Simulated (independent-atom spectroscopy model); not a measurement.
**Photoelectron survey of GePd**

Material: GePd, density 9.437 g/cm³ (from a cell in the Crystallography Open Database). Simulated without chemical shifts from Dirac-Slater cross sections, dipole angular factors and TPP-2M paths; analyser transmission is flat. The TPP-2M gap parameter is set to 0, which shortens the paths if the solid is an insulator. Listed are full shells bound by more than 14 eV, with kinetic energy above 150 eV and area above 1 % of the strongest (a doublet is listed only if both partners pass the cuts on binding and kinetic energy, and then whole if its stronger partner passes 1 %); Auger lines and the 2s levels of N, O and F are left out, and shallow levels are bands in real solids.

Input settings:

```yaml
task: "xps"
elements: ["Ge", "Pd"]
counts: [1, 1]
density: 9.437   # g/cm^3
photon_energy: 1253.6   # eV
source_analyser_angle: 54.7   # deg
valence_electrons: 14
tpp_gap_parameter: 0.0   # eV
```

Conditions: photon energy 1253.6 eV, 54.7° between source and analyser.

Peaks as binding energy (eV) (assignment, relative intensity): 29.2 (Ge 3d5/2, 12.0), 29.8 (Ge 3d3/2, 8.2), 50.9 (Pd 4p3/2, 13.7), 55.7 (Pd 4p1/2, 7.0), 87.1 (Pd 4s, 6.3), 120.8 (Ge 3p3/2, 26.8), 124.9 (Ge 3p1/2, 13.8), 180.1 (Ge 3s, 12.3), 335.2 (Pd 3d5/2, 100.0), 340.5 (Pd 3d3/2, 68.5), 532.3 (Pd 3p3/2, 57.5), 559.9 (Pd 3p1/2, 27.5), 671.6 (Pd 3s, 17.9).
